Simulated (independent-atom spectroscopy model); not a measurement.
Calculated thin-foil intensities (RBEB ionisation, xraylib yields and rates) for an ideal detector. Only a fixed set of main lines is modelled (Kα, Kβ; from Sc Lℓ, Lη, Lα, Lβ1-4,6,15, Lγ1-3; from Gd Mα and Mβ, which are rough), and Siegbahn partners within 80 eV are merged at their weighted mean. Lines under 0.5 % are left out. Conditions: 60 keV beam, spectrum up to 20 keV.

Q: Which composition gives this spectrum?

```tsv
energy (keV)	relative intensity
0.525	100.0
0.615	3.8
0.628	1.0
0.705	35.8
0.718	10.2
0.792	2.0
3.954	1.4
4.465	36.1
4.827	15.9
4.897	6.2
5.157	5.7
5.531	2.6
5.804	1.4
6.400	37.7
7.058	5.1
```

In this model the signal per atom, relative to the largest, is 0.664 for the peak at 0.525, 1.00 for the peak at 6.400, 0.959 for the peak at 4.465.

A. Ba₂FeO₄
B. Ba₃Fe₃O₈
C. BaFeO₄
D. BaFe₂O₄

A: C. Assignments: 0.525 O Kα1,2, 0.615 Fe Lℓ, 0.628 Fe Lη, 0.705 Fe Lα1,2, 0.718 Fe Lβ1, 0.792 Fe Lβ3,4, 3.954 Ba Lℓ, 4.465 Ba Lα1,2, 4.827 Ba Lβ1, 4.897 Ba Lβ3,4, 5.157 Ba Lβ2,15, 5.531 Ba Lγ1, 5.804 Ba Lγ2,3, 6.400 Fe Kα1,2, 7.058 Fe Kβ1,3. Intensity over signal per atom gives O 100.0/0.664 ≈ 150, Fe 37.7/1.00 ≈ 38, Ba 36.1/0.959 ≈ 38, in the ratio 4 : 1 : 1.
